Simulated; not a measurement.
Input file for the program:

Input:
```yaml
crystal:
  lattice:
    - [5.1705913222, 0.0, 0.0]
    - [0.0, 6.1608292609, 0.0]
    - [0.0, 0.0, 3.8364658752]
  atoms:
    - { symbol: Fe, position: [0.0, 0.0, 0.0] }
    - { symbol: Fe, position: [0.5, 0.5, 0.5] }
    - { symbol: Te, position: [0.2282019705, 0.3605837717, 0.0] }
    - { symbol: Te, position: [0.7717980295, 0.6394162283, 0.0] }
    - { symbol: Te, position: [0.7282019705, 0.1394162283, 0.5] }
    - { symbol: Te, position: [0.2717980295, 0.8605837717, 0.5] }
kpoints:
  mp_grid: { grid: [3, 3, 4] }
hamiltonian:
  xc: hse06
  pseudopotentials: { kind: paw }
scf:
  n_extra_bands: 6
  occupations: { method: fixed }
output:
  eigenvalues: true
  eigenstates:
    e_range: [-9.0, 8.0]
    kpoints:
      - [0.28125, 0.0, 0.0]  # VBM
      - [0.0, 0.5, 0.5]  # CBM
```

Output (shortened):

```
Pseudopotential: Fe, paw, valence charge 16
Pseudopotential: Te, paw, valence charge 16
Functional definition: HSE06
davidson cushion auto → on  (no smearing: the cushion is to keep the highest requested band from converging to the state above it …
Crystal: 6 atoms, lattice volume = 122.211 Å³
Basis set: ecut = 420 eV, 2401 PW (Γ)
Bands: 54, of which v1, the nominal top of the filled ones, is band 48 counted from 1 (47 counted from 0)
Symmetry: 8 space group operations
Space group: Pnnm (ITA 58), of the structure as read, at distance tolerance 5.0e-5 Å
k-points: 12 of 36
SCF iter   1: F=—  HF=-36881.718281 eV  |F-HF|=—  |Δ(HF+E_count)|=         —  Δρ=7.50e-3  dr2=4.27e-2  ethr=1.77e-3  ⟨swp⟩=5.6  Hψ=2702  notcnv=0
preconditioner: auto → none
SCF iter   2: F=—  HF=-36881.784084 eV  |F-HF|=—  |Δ(HF+E_count)|=   6.58e-2  Δρ=2.54e-2  dr2=8.21e-1  ethr=4.45e-5  ⟨swp⟩=4.2  Hψ=1960  notcnv=0
SCF iter   3: F=—  HF=-36881.718891 eV  |F-HF|=—  |Δ(HF+E_count)|=   6.52e-2  Δρ=5.07e-3  dr2=3.01e-2  ethr=4.45e-5  ⟨swp⟩=4.1  Hψ=1924  notcnv=0
iter 4 solved again at ethr=3.06e-7 eV; its pass at ethr=3.13e-5 eV (dr2=2.93e-4 eV) is discarded
SCF iter   4: F=—  HF=-36881.716826 eV  |F-HF|=—  |Δ(HF+E_count)|=   2.07e-3  Δρ=6.43e-4  dr2=1.83e-4  ethr=3.06e-7  ⟨swp⟩=4.0  Hψ=3212  notcnv=0
SCF iter   5: F=-36881.716880 eV  HF=-36881.716880 eV  |F-HF|=8.40e-7  |Δ(HF+E_count)|=   5.39e-5  Δρ=8.34e-5  dr2=4.08e-6  ethr=1.91e-7  ⟨swp⟩=3.0  Hψ=1486  notcnv=0
SCF 1 stopped early in 5 iterations: F = -36881.716880 eV  dr2 = 4.08e-6
Crystal: 6 atoms, lattice volume = 122.211 Å³
Exchange kernel: α = 0.2500, screened, ω = 0.2079 Å⁻¹, Wigner–Seitz truncation, v(0) = 1035.1651 eV·Å³, q-mesh 3×3×4, nearest image of the exchange supercell L …
Frozen-core exchange: fock
SCF iter   1: F=—  HF=-36895.021834 eV  |F-HF|=—  |Δ(HF+E_count)|=         —  Δρ=1.50e-2  dr2=1.13e-1  ethr=4.25e-8  ⟨swp⟩=8.8  Hψ=4120  notcnv=0
preconditioner: auto → none
SCF iter   2: F=—  HF=-36894.988622 eV  |F-HF|=—  |Δ(HF+E_count)|=   3.32e-2  Δρ=8.99e-3  dr2=6.87e-2  ethr=4.25e-8  ⟨swp⟩=6.0  Hψ=3139  notcnv=0
SCF iter   3: F=—  HF=-36894.979145 eV  |F-HF|=—  |Δ(HF+E_count)|=   9.48e-3  Δρ=2.17e-3  dr2=9.12e-2  ethr=4.25e-8  ⟨swp⟩=6.3  Hψ=2935  notcnv=0
SCF iter   4: F=—  HF=-36895.260869 eV  |F-HF|=—  |Δ(HF+E_count)|=   2.82e-1  Δρ=6.56e-3  dr2=2.99e-2  ethr=4.25e-8  ⟨swp⟩=7.9  Hψ=3529  notcnv=0
SCF iter   5: F=—  HF=-36895.320113 eV  |F-HF|=—  |Δ(HF+E_count)|=   5.92e-2  Δρ=5.14e-3  dr2=2.88e-2  ethr=4.25e-8  ⟨swp⟩=7.1  Hψ=3306  notcnv=0
SCF iter   6: F=—  HF=-36895.330194 eV  |F-HF|=—  |Δ(HF+E_count)|=   1.01e-2  Δρ=4.81e-3  dr2=2.97e-2  ethr=4.25e-8  ⟨swp⟩=6.8  Hψ=3200  notcnv=0
SCF iter   7: F=—  HF=-36895.328900 eV  |F-HF|=—  |Δ(HF+E_count)|=   1.29e-3  Δρ=7.84e-4  dr2=1.02e-3  ethr=4.25e-8  ⟨swp⟩=5.0  Hψ=2424  notcnv=0
SCF iter   8: F=—  HF=-36895.329999 eV  |F-HF|=—  |Δ(HF+E_count)|=   1.10e-3  Δρ=1.77e-3  dr2=3.86e-3  ethr=4.25e-8  ⟨swp⟩=5.0  Hψ=2450  notcnv=0  recentre
SCF iter   9: F=-36895.328945 eV  HF=-36895.329506 eV  |F-HF|=5.62e-4  |Δ(HF+E_count)|=   4.92e-4  Δρ=6.62e-4  dr2=6.04e-4  ethr=4.25e-8  ⟨swp⟩=4.4  Hψ=2048  notcnv=0
SCF 2 stopped early in 9 iterations: F = -36895.328945 eV  dr2 = 6.04e-4
hybrid outer 1: dexx = +6.292e-1 eV, tail = 3.86e-3 eV
Crystal: 6 atoms, lattice volume = 122.211 Å³
Exchange kernel: α = 0.2500, screened, ω = 0.2079 Å⁻¹, Wigner–Seitz truncation, v(0) = 1035.1651 eV·Å³, q-mesh 3×3×4, nearest image of the exchange supercell L …
Frozen-core exchange: fock
SCF iter   1: F=—  HF=-36895.334100 eV  |F-HF|=—  |Δ(HF+E_count)|=         —  Δρ=3.25e-4  dr2=1.21e-4  ethr=2.01e-5  ⟨swp⟩=3.0  Hψ=1487  notcnv=0
preconditioner: auto → none
SCF iter   2: F=—  HF=-36895.334467 eV  |F-HF|=—  |Δ(HF+E_count)|=   3.67e-4  Δρ=1.08e-3  dr2=1.50e-3  ethr=1.17e-7  ⟨swp⟩=4.2  Hψ=2072  notcnv=0
SCF iter   3: F=—  HF=-36895.334309 eV  |F-HF|=—  |Δ(HF+E_count)|=   1.58e-4  Δρ=1.88e-4  dr2=3.39e-5  ethr=1.17e-7  ⟨swp⟩=4.0  Hψ=1880  notcnv=0
SCF iter   4: F=—  HF=-36895.334305 eV  |F-HF|=—  |Δ(HF+E_count)|=   4.21e-6  Δρ=9.06e-5  dr2=1.01e-5  ethr=3.41e-8  ⟨swp⟩=3.2  Hψ=1561  notcnv=0
iter 5 solved again at ethr=5.64e-10 eV; its pass at ethr=1.03e-8 eV (dr2=5.41e-7 eV) is discarded
SCF iter   5: F=—  HF=-36895.334304 eV  |F-HF|=—  |Δ(HF+E_count)|=   1.06e-6  Δρ=2.04e-5  dr2=4.95e-7  ethr=5.64e-10  ⟨swp⟩=3.4  Hψ=3022  notcnv=0
SCF iter   6: F=-36895.334304 eV  HF=-36895.334304 eV  |F-HF|=5.93e-8  |Δ(HF+E_count)|=   4.50e-8  Δρ=7.51e-6  dr2=6.38e-8  ethr=4.92e-10  ⟨swp⟩=2.9  Hψ=1445  notcnv=0
SCF 3 converged in 6 iterations: F = -36895.334304 eV  dr2 = 6.38e-8
hybrid outer 2: dexx = +7.149e-5 eV, tail = 1.77e-6 eV, Δε = 1.68e-2 eV (about 5.31e-4 eV left of the loop's levels)
Crystal: 6 atoms, lattice volume = 122.211 Å³
Exchange kernel: α = 0.2500, screened, ω = 0.2079 Å⁻¹, Wigner–Seitz truncation, v(0) = 1035.1651 eV·Å³, q-mesh 3×3×4, nearest image of the exchange supercell L …
Frozen-core exchange: fock
SCF iter   1: F=—  HF=-36895.334185 eV  |F-HF|=—  |Δ(HF+E_count)|=         —  Δρ=1.75e-5  dr2=1.82e-7  ethr=9.24e-9  ⟨swp⟩=3.0  Hψ=1507  notcnv=0
preconditioner: auto → none
SCF iter   2: F=—  HF=-36895.334186 eV  |F-HF|=—  |Δ(HF+E_count)|=   5.15e-7  Δρ=2.97e-5  dr2=1.05e-6  ethr=1.39e-10  ⟨swp⟩=4.4  Hψ=1976  notcnv=0
SCF iter   3: F=—  HF=-36895.334185 eV  |F-HF|=—  |Δ(HF+E_count)|=   4.11e-7  Δρ=1.80e-5  dr2=2.64e-7  ethr=1.39e-10  ⟨swp⟩=4.2  Hψ=1957  notcnv=0
SCF iter   4: F=—  HF=-36895.334185 eV  |F-HF|=—  |Δ(HF+E_count)|=   4.97e-8  Δρ=1.01e-5  dr2=1.18e-7  ethr=1.39e-10  ⟨swp⟩=2.3  Hψ=1432  notcnv=0  defer=1
iter 5 solved again at ethr=1.00e-12 eV; its pass at ethr=1.21e-10 eV (dr2=1.47e-10 eV) is discarded
SCF iter   5: F=-36895.334185 eV  HF=-36895.334185 eV  |F-HF|=2.18e-10  |Δ(HF+E_count)|=   2.58e-9  Δρ=8.20e-7  dr2=3.17e-10  ethr=2.68e-12 (applied; sched 1.00e-12)  ⟨swp⟩=4.0  Hψ=3287  notcnv=0
SCF 4 converged in 5 iterations: F = -36895.334185 eV  dr2 = 3.17e-10
hybrid outer 3: dexx = +4.042e-7 eV, tail = 3.52e-9 eV, Δε = 5.86e-4 eV (about 5.12e-5 eV left of the loop's levels)
the search or the solves at the SCF's close seem to have found levels that the self-consistency loop had missed (the run counts 1) …
NSCF: frozen V_eff on 2 k-points
hybrid SCF converged: 3 outer / 20 inner (+5 warm-up), last move |dexx| = 4.04e-7 eV, tail = 3.52e-9 eV
Stability not checked (fock_operator)
Free energy (F): -36895.334185 eV
Frozen-core exchange: fock
Harris-Foulkes:  -36895.334185 eV  (|F-HF|=2.18e-10)
Internal energy: -36895.334185 eV  (E = F + TS)
E sigma→0 (E₀):  -36895.334185 eV
Fermi energy:    14.073348 eV
--- Per-component energies (eV) ---
  E_band       = -1493.323764
  E_kinetic    = 1444.798081
  E_local      = -9307.827807  (includes V_loc(G=0)·N_el)
  E_nonlocal   = -808.899141
  E_hartree    = 5134.316071
  E_xc         = -595.404471
  E_vxc        = -584.417348  (∫ρ·V_xc dr)
  E_exx        = -329.386918  (= α·E_x^exact, valence–valence)
  E_paw        = -21218.479870  (= ΣΔE_a)
  E_vpaw       = -1846.838422  (= ΣTr[D̂ρ^β])
  E_aug_tail   = 0.000959  (compensation charges beyond the density's cutoff)
  E_ewald      = -11213.320811
  E_core_change = -1.130277  (= ΣΔE_core)
  E_smearing   =  0.000000  (= −TS)
  E_closure    =  0.000000  (closes the sum)
  Σ components = -36895.334185   (vs F -36895.334185, Δ=7.28e-12)
  [band-id]    e_kinetic+e_local+e_nonlocal+2·e_hartree+e_vxc+2·e_exx+e_vpaw+e_augmentation_tail = -1493.325373   (vs E_band -1493.323764, Δ=-1.61e-3)
--- Band table (eV; the first three rows and the last of 12) ---
  k-point 0: bands = ["-77.7926", "-77.7923", "-42.3095", "-42.3080", "-42.2644", "-42.2620", "-42.2295", "-42.2292", "-25.8680", "-25.8635", "-25.7925", "-25.7815", "-25.7804", "-25.7719", "-25.7708", "-25.7690", "-25.7614", "-25.7519", "-25.7406", …
  k-point 1: bands = ["-77.7926", "-77.7924", "-42.3096", "-42.3084", "-42.2636", "-42.2619", "-42.2300", "-42.2297", "-25.8663", "-25.8634", "-25.7912", "-25.7835", "-25.7792", "-25.7737", "-25.7711", "-25.7656", "-25.7638", "-25.7549", "-25.7386", …
  k-point 2: bands = ["-77.7925", "-77.7925", "-42.3092", "-42.3092", "-42.2624", "-42.2624", "-42.2302", "-42.2302", "-25.8639", "-25.8639", "-25.7877", "-25.7877", "-25.7756", "-25.7756", "-25.7701", "-25.7701", "-25.7599", "-25.7599", "-25.7353", …
  k-point 11: bands = ["-77.7925", "-77.7925", "-42.3093", "-42.3093", "-42.2622", "-42.2622", "-42.2300", "-42.2300", "-25.8631", "-25.8630", "-25.7939", "-25.7936", "-25.7763", "-25.7759", "-25.7636", "-25.7629", "-25.7608", "-25.7596", "-25.7370", …
```

Cost: around 2.5 core-minutes (rough) on shared cores.

The points marked VBM and CBM come from a semilocal run.

The first step of the workflow began from a Materials Project structure, measured or hypothetical; the Crystallography Open Database files this formula in space group No. 58, but the cells were not matched. Whether it is the stable phase at ambient conditions was not checked. The cell was relaxed with PBEsol under the symmetry of its start; whether a distortion lowers the energy is not shown. The run is not spin-polarised. Scalar-relativistic: spin–orbit coupling is off unless named, which matters more the heavier the elements.

Potentials: the later of the program's two PAW sets.

The program is a plane-wave DFT code.
